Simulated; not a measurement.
# Zr4H: balancing the decomposition

Level of theory: DFT PBE, scalar-relativistic, plane waves, PAW. All cells share a 420 eV cutoff and Γ-centred k meshes spaced at most about 0.3 Å⁻¹ (about 0.25 or finer for metals, 2π included). No spin polarisation.

Formation energies are uncorrected and refer to the elements' standard structures at the same level (H₂ as a molecule).

All energies are static (0 K, no zero-point motion). With hydrogen, zero-point motion can shift formation energies by some tens of meV/atom.

A trial structure of Zr4H (reached from: Fe4N type (Pm-3m); relaxed: space group Pm-3m (No. 221), a = 4.549 Å) has a formation energy of -0.101 eV/atom. At its composition the lowest mixture among the elements and 3 reference phases computed alike (others may be missing) consists of these:

```csv
phase,source,ΔE_f (eV/atom)
Zr (solid),element,-0.001
ZrH (P4_2/mmc),COD,-0.433
```

The lowest database cell of Zr (-0.001) lies slightly below the reference, hence the non-zero entry.

Problem. Write the balanced decomposition and find its energy per atom, per formula unit and per mole of formula units.

Solution. Balancing Zr and H gives Zr4H → 3 Zr + ZrH. The left side holds 5 atoms, and the products take 3/5 (Zr) and 2/5 (ZrH) of them. The mixture therefore lies at 3/5 × (-0.001) + 2/5 × (-0.433) = -0.174 eV/atom. The reaction energy is -0.174 − (-0.101) = -0.073 eV/atom. Times 5 atoms that is -0.365 eV per Zr4H, and times 96.485 it is -35 kJ per mole of Zr4H. Decomposition is downhill, so the trial structure is unstable against this mixture.
